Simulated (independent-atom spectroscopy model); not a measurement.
Model calculation of the angle-resolved photoelectron peak ratio of a uniform film on a substrate, with effective attenuation lengths from TPP-2M inelastic mean free paths (nominal band gaps) corrected for elastic scattering by the single-scattering albedo, Dirac-Hartree-Slater cross sections, magic-angle geometry in the dipole approximation. Angles are from the surface normal. Film Co (8.61 g/cm³) on Al₂O₃ (3.95 g/cm³), photon energy 1486.7 eV, peaks Co 2p3/2 (film) and O 1s (substrate).

Attenuation lengths: 0.915 nm for the film peak in the film, 1.18 nm for the substrate peak in the film and 2.06 nm in the substrate.

Q: The model is R = R∞·[1 − exp(−d/(L_f cos θ))]/exp(−d/(L_s cos θ)), with L_f and L_s the lengths of the film and substrate peaks in the film, and R∞ = 2.353 the ratio of the two bulk signals. How thick is the film?

```
emission angle (°)  film/substrate ratio
                 0                  1.20
                10                  1.22
                20                  1.29
                30                  1.42
                40                  1.64
                45                  1.81
                50                  2.03
                55                  2.34
```

A: d = 0.41 nm. At normal emission 1 − exp(−d/L_f) = 0.361 and exp(−d/L_s) = 0.706, which gives R ≈ 1.20.
